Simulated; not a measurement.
Mo2Rh: computed properties

Theory: DFT PBE, scalar-relativistic, plane waves, PAW.

Cutoff 420 eV; k points 10×10×16 on the computed 3-atom cell (Γ-centred); Gaussian smearing, width 0.10 eV; no spin polarisation.

The structure is relaxed at this level of theory with its symmetry kept, and needn't be the ground state of this composition.

```cif
data_structure
_symmetry_space_group_name_H-M 'P 1'
_symmetry_Int_Tables_number 1
_cell_length_a 4.5014
_cell_length_b 4.5014
_cell_length_c 2.6842
_cell_angle_alpha 90.000
_cell_angle_beta 90.000
_cell_angle_gamma 90.000
_cell_volume 54.39
loop_
_atom_site_label
_atom_site_type_symbol
_atom_site_fract_x
_atom_site_fract_y
_atom_site_fract_z
_atom_site_occupancy
Mo1 Mo 0.50000 0.00000 0.00000 1
Mo2 Mo 0.00000 0.50000 0.00000 1
Rh1 Rh 0.50000 0.50000 0.50000 1
```

| Quantity | Value |
| --- | --- |
| Space group | P4/mmm (No. 123) |
| Volume per atom | 18.13 Å³ |
| Formation energy from the elements' standard states (uncorrected) | +0.876 eV/atom |
| Kohn–Sham band gap | none (metal) |
| Density of states at the Fermi level | 3.8 states/eV per cell |
| Orbital (Löwdin) character within 0.5 eV of the Fermi level | Mo 4d 76 %, Rh 4d 17 % |
| Bader charge by site (e) | Mo (2 in the cell) 0.47, Rh (1 in the cell) -0.94 |

The cell was found from a structure generator's guess, not taken from experiment. Löwdin shares on free-atom orbitals overweight diffuse shells.

Wall times with 3 atoms in the input, where recorded: PBE single point, 51 s; PBE cell relaxation, 69 s. They ran on one thread of Arm Neoverse V2. Launch command: `dft run input.yaml --threads 1 --pin off --max-ram 2560MiB --backend cpu --events-out ev --progress --plain --runs-dir out`. This isn't a like-for-like benchmark. The hosts were shared with other jobs. The program was a development build.
